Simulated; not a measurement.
Given:

AlTlF4:
```cif
data_AlF4Tl
_chemical_formula_sum 'Al1 Tl1 F4'
_space_group_name_H-M_alt 'P 1'
_space_group_IT_number 1
_cell_length_a 3.59162
_cell_length_b 3.59162
_cell_length_c 6.17262
_cell_angle_alpha 90.000
_cell_angle_beta 90.000
_cell_angle_gamma 90.000
loop_
_space_group_symop_operation_xyz
  'x, y, z'
loop_
_atom_site_label
_atom_site_type_symbol
_atom_site_fract_x
_atom_site_fract_y
_atom_site_fract_z
_atom_site_occupancy
Al1 Al 0.00000 0.00000 0.00000 1
Tl1 Tl 0.50000 0.50000 0.50000 1
F1 F 0.00000 0.00000 0.71432 1
F2 F 0.00000 0.00000 0.28568 1
F3 F 0.50000 0.00000 0.00000 1
F4 F 0.00000 0.50000 0.00000 1
```

This is the LDA-relaxed structure.

Question: All from LDA (plane waves, PAW), unless another level is named. Predict the electronic dielectric constant ε∞ (DFPT).

Answer: 3.06 (xx = yy), 2.64 (zz).

Question: Predict the Born charges (a third of the trace).

Answer: Al +3.11, Tl +1.77, F -1.32 to -1.12 e.

Question: Next, the Bader charges?

Answer: Al +2.60, Tl +0.87, F -0.88 to -0.85 e.

Space group P4/mmm. The workflow started from a Materials Project entry (that database holds measured and hypothetical structures alike); the Crystallography Open Database files this formula in space group No. 123, but the cells were not matched. Its standing as an ambient phase is unchecked. The cell was relaxed with LDA under the symmetry of its start; whether a distortion lowers the energy is not shown. Scalar-relativistic: spin–orbit coupling is off unless named, which matters more the heavier the elements.

Potentials: the later of the program's two PAW sets.
